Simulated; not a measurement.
In r²SCAN (plane waves, PAW), Ga₂Cu in the tetragonal phase (P4/mmm; Ga on 2h, Cu on 1a) relaxes to a = 2.817 Å, c = 5.738 Å. Its formation energy from the elements is -0.077 eV/atom, with no fitted shifts.

Electronic character: metallic (no gap).

The workflow started from a Materials Project entry (that database holds measured and hypothetical structures alike); the Crystallography Open Database files this formula in space group No. 123, but the cells were not matched. Its standing as an ambient phase is unchecked. The r²SCAN relaxation kept the symmetry of its start; whether a distortion lowers the energy is not shown. No spin polarisation was allowed. Axis ratios of metals converge slowly with the k-mesh, so a and c are less sure than the volume. The references are the lowest solids computed at this level, not always the standard phases. Spin–orbit coupling is left out wherever it is not named.

Potentials: the earlier of the program's two PAW sets. The files were generated under PBE; for other functionals the program regenerates the frozen cores, and for LDA and PBEsol the local potential too.
